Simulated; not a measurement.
TaTe (CsCl type), relaxed and computed with several functionals (plane waves, PAW).

```csv
functional,a (Å),ΔH_f (eV/atom),B₀ by P(V) fit (GPa)
r²SCAN,3.404,0.22,153
PBE,?,?,?
PBEsol,3.377,0.10,161
```

Task: Complete the blanks.

Result: 
- PBE, a (Å): 3.419
- PBE, ΔH_f (eV/atom): 0.21
- PBE, B₀ by P(V) fit (GPa): 145

Typed or built starts, not in the databases checked: TaTe, CsCl type. All cells were relaxed under the symmetry of their starts (and spin orders); stability against distortions was not tested throughout. Rows with no word on spin ran without spin polarisation. Scalar-relativistic: spin–orbit coupling is off unless named, which matters more the heavier the elements.

Potentials: the later of the program's two PAW sets.

The program is a plane-wave DFT code.

Formation energies count from the lowest solids of the elements computed at the same level, not from gases.
